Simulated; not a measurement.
## ZnInGaO4: structures and their energies

8 relaxations of ZnInGaO4 ended in 3 distinct structures. Calculation: r2SCAN (plane waves to 500 eV, PAW, scalar-relativistic).

| # | space group | Pearson | type | E − E(lowest) (eV/atom) | V (Å³/atom) | gap (eV, no SOC) | runs ending here |
|---|---|---|---|---|---|---|---|
| 1 | R3m | hR7 | InGaZnO4, Ga and Zn ordered | 0.000 | 11.65 | 1.77 | 6 |
| 2 | C2/m | mS14 | – | 0.712 | 13.11 | 0.16 | 1 |
| 3 | Pm | mP7 | – | 1.206 | 16.37 | 0.16 | 1 |

R3m, hR7 is the lowest of the structures calculated here.

Space group R3m, hexagonal axes (No. 160); a = b = 3.311 Å, c = 25.762 Å, α = β = 90.00°, γ = 120.00°

| atom | site | symmetry | x | y | z |
|---|---|---|---|---|---|
| In | 3a | 3m | 0.0000 | 0.0000 | 0.9969 |
| Ga | 3a | 3m | 0.0000 | 0.0000 | 0.2129 |
| Zn | 3a | 3m | 0.0000 | 0.0000 | 0.7813 |
| O | 3a | 3m | 0.0000 | 0.0000 | 0.1365 |
| O | 3a | 3m | 0.0000 | 0.0000 | 0.8790 |
| O | 3a | 3m | 0.0000 | 0.0000 | 0.2886 |
| O | 3a | 3m | 0.0000 | 0.0000 | 0.7048 |
(The calculation used a cell of 7 atoms; values per cell refer to that cell.)

2 runs with a doubtful electronic state, a coarser numerical grid, an end not at rest or a source that can't be used are left out. Each run could gain symmetry but not lose that of its start, so entries can be saddle points. Structure 1 is the known layered InGaZnO4 type, with Ga and Zn on ordered sites, which they share at random in the real crystal. Structures 2 and 3 come from cells drawn at random and are hypothetical. Static energies at zero pressure. The runs use different k-meshes, so differences are rounded accordingly. No spin polarisation in the result.
